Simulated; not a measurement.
The calculation used an electronic-structure code, DFT PBE, scalar-relativistic, plane waves, PAW. Cutoff 420 eV, Γ-centred meshes of about 0.25 Å⁻¹ or finer for metals and 0.3 Å⁻¹ for insulators (2π included), Gaussian smearing. No spin polarisation.

A search for AlAs₄ relaxed 35 candidates briefly (structure types from databases with the species swapped, cells proposed by chemical analogy and random cells on Wyckoff sites, of up to 10 atoms) and refined the best few, then tested the leader with random kicks and phonons.

The zero of energy is the elements' standard structures at the same level; no fitted shifts are applied.

Problem. Which structure came out lowest?

Solution. Space group P-3m1 (No. 164), trigonal, a = 3.843 Å, c = 20.402 Å. Around Al lie 3 As at 2.41 Å, 1 As at 2.69 Å and 3 Al at 2.83 Å; around As on its first site lie 3 Al at 2.41 Å and 1 Al at 2.69 Å; around As on its second site lie 3 As at 2.58 Å; around As on its third site lie 3 As at 2.58 Å; As on its fourth site is surrounded by 3 As at 2.58 Å. It came from a cell proposed by chemical analogy (P-3m1). The next of the refined candidates lies 42 meV/atom higher. Its energy over the elements is −0.08 eV/atom, and it has no gap on the mesh. Its phonons show no imaginary mode at Γ, the only point computed. With its atoms moved at random it came back.

Space group P-3m1 (No. 164). a = 3.843 Å, b = 3.843 Å, c = 20.402 Å, α = 90.00°, β = 90.00°, γ = 120.00°
| atom | site | symmetry | x | y | z |
| --- | --- | --- | --- | --- | --- |
| Al | 2d | 3m. | 0.3333 | 0.6667 | 0.0429 |
| As | 2d | 3m. | 0.6667 | 0.3333 | 0.0891 |
| As | 2c | 3m. | 0.0000 | 0.0000 | 0.2660 |
| As | 2d | 3m. | 0.3333 | 0.6667 | 0.3305 |
| As | 2d | 3m. | 0.6667 | 0.3333 | 0.4678 |

It is the lowest that this search found, not a proven ground state; larger cells weren't tried, and a mixture of other phases may lie lower. No dispersion correction is applied, so the spacing and binding between layers, chains or molecules are poorly described. The zero gap may come from the functional, which often closes small gaps, or the cell may be a true semimetal. The reference form of As is held partly by dispersion forces, which this level lacks. The runs of the search kept here took about 240 CPU minutes on Arm Neoverse V2, a shared host. Some candidate types were left out of the draw beforehand, so a known form may be missing.
